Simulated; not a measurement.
Te (P3_221) was relaxed and computed twice (plane waves, PAW), once with PBE and once with r²SCAN.

```csv
,run 1,run 2
cell,"a = 4.5243 Å, b = 4.5243 Å, c = 5.9514 Å, α = 90.00°, β = 90.00°, γ = 120.00°","a = b = 4.626 Å, c = 5.902 Å, α = β = 90.00°, γ = 120.00°"
gap (eV),0.21,0.55
B₀ by P(V) fit (GPa),17.2,12.6
K_Hill (GPa),20.3,15.8
G_Hill (GPa),14.4,10.8
Θ_D (K),155,136
```

Q: Which run used which functional?

A: Run 1 is PBE, run 2 is r²SCAN.

Not the usual ambient phase: Te, P3_221 (Te on 3a). Weakly bound layers, chains or molecules computed without a dispersion correction, so cells and soft constants are ill determined: Te, P3_221 (Te on 3a) with PBE; Te, P3_221 (Te on 3a) with r²SCAN. All cells were relaxed under the symmetry of their starts (and spin orders); stability against distortions was not tested throughout. Scalar-relativistic: spin–orbit coupling is off unless named, which matters more the heavier the elements.

Potentials: the later of the program's two PAW sets.

The program is a plane-wave DFT code.
